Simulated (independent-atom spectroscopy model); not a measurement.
# X-ray reflectivity of AlN / GaAs / Pt / Si

Calculated: specular X-ray reflectivity by Parratt recursion with Névot-Croce roughness and Henke factors; no beam divergence or background; θ is the grazing angle of incidence, not 2θ. Photon energy 6930.3 eV; layers from the top.

```
layer  density (g/cm³)  thickness (nm)  roughness of its top (nm)
  AlN             2.96            3.87                       0.81
 GaAs             5.07            5.72                        0.7
   Pt            21.01            26.1                          1
   Si             2.33       substrate                       0.52
```

(θ (°), log₁₀ R): (0.080, -0.01), (0.110, -0.01), (0.140, -0.01), (0.170, -0.01), (0.200, -0.02), (0.230, -0.02), (0.260, -0.02), (0.290, -0.03), (0.320, -0.04), (0.350, -0.05), (0.380, -0.07), (0.410, -0.09), (0.440, -0.12), (0.470, -0.16), (0.500, -0.20), (0.530, -0.24), (0.560, -0.27), (0.590, -0.29), (0.620, -0.34), (0.650, -0.42), (0.680, -0.59), (0.710, -0.81), (0.740, -1.01), (0.770, -1.37), (0.800, -1.47), (0.830, -1.48), (0.860, -1.76), (0.890, -2.29), (0.920, -2.13), (0.950, -1.87), (0.980, -1.92), (1.010, -2.32), (1.040, -2.84), (1.070, -2.33), (1.100, -2.12), (1.130, -2.26), (1.160, -2.83), (1.190, -3.66), (1.220, -2.80), (1.250, -2.61), (1.280, -2.77), (1.310, -3.26), (1.340, -3.97), (1.370, -3.65), (1.400, -3.37), (1.430, -3.24), (1.460, -3.19), (1.490, -3.33), (1.520, -3.79), (1.550, -4.33), (1.580, -3.61), (1.610, -3.33), (1.640, -3.36), (1.670, -3.70), (1.700, -4.42), (1.730, -4.12), (1.760, -3.72), (1.790, -3.66), (1.820, -3.83), (1.850, -4.13)

The reflectivity stays below one half from 0.62° on. Away from its ends the grid shows 6 minima deeper than 0.02 in log₁₀ R, and log₁₀ R is -4.1 at 1.85°.
